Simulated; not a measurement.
# ZnSn2N3 and its competing phases

These are results of DFT PBE, scalar-relativistic, plane waves, PAW, not measurements. All cells share a 420 eV cutoff and Γ-centred k meshes spaced at most about 0.3 Å⁻¹ (2π included). No spin polarisation.

Energies over the elements count from the elements' standard structures at the same level (N₂ as a molecule), with no fitted energy shifts. The references include grey tin.

Temperature and zero-point effects are left out.

The competitors are the elements and 6 reference phases of this chemical system (from databases or known types: Zn2Sn, Zn3N2, Zn3Sn, Zn3SnN, ZnSn2N2, ZnSnN2), relaxed at the same level; other known phases may be missing.

The candidate was reached from: a relaxed cell, shaken at random and relaxed again.

```cif
data_structure
_symmetry_space_group_name_H-M 'P1'
_symmetry_Int_Tables_number 1
_cell_length_a 3.3206
_cell_length_b 5.4763
_cell_length_c 9.7859
_cell_angle_alpha 87.566
_cell_angle_beta 82.473
_cell_angle_gamma 86.633
_cell_volume 176.01
loop_
_atom_site_label
_atom_site_type_symbol
_atom_site_symmetry_multiplicity
_atom_site_Wyckoff_symbol
_atom_site_fract_x
_atom_site_fract_y
_atom_site_fract_z
_atom_site_occupancy
Zn1 Zn 1 a 0.42784 0.47403 0.49452 1
Zn2 Zn 1 a 0.82336 0.03841 0.99181 1
Sn1 Sn 1 a 0.65430 0.93368 0.30696 1
Sn2 Sn 1 a 0.36950 0.43412 0.83480 1
Sn3 Sn 1 a 0.24305 0.50826 0.14985 1
Sn4 Sn 1 a 0.96250 0.94869 0.62652 1
N1 N 1 a 0.50731 0.11784 0.50311 1
N2 N 1 a 0.73362 0.75155 0.10570 1
N3 N 1 a 0.76286 0.24592 0.17165 1
N4 N 1 a 0.45487 0.68055 0.65946 1
N5 N 1 a 0.15759 0.68956 0.35495 1
N6 N 1 a 0.90321 0.17740 0.80068 1
```

Question: Into what would it decompose?

Answer: Its formation energy is 0.284 eV/atom. The lowest competing mixture at this composition is this:

```tsv
phase	space group	source	share of atoms	ΔE_f (eV/atom)
Zn	-	element	0.1667	-0.0039
Sn	-	element	0.3333	0.000
N₂ gas	-	element	0.5000	0.000
```

The lowest database cell of Zn (-0.0039) lies slightly below the reference, hence the non-zero entry.

The mixture lies at -0.001 eV/atom, and the candidate lies 0.28 eV/atom above it. The candidate matches no cell in the subsets of the Crystallography Open Database and the Materials Project at hand. Such a cell could exist only far from equilibrium.
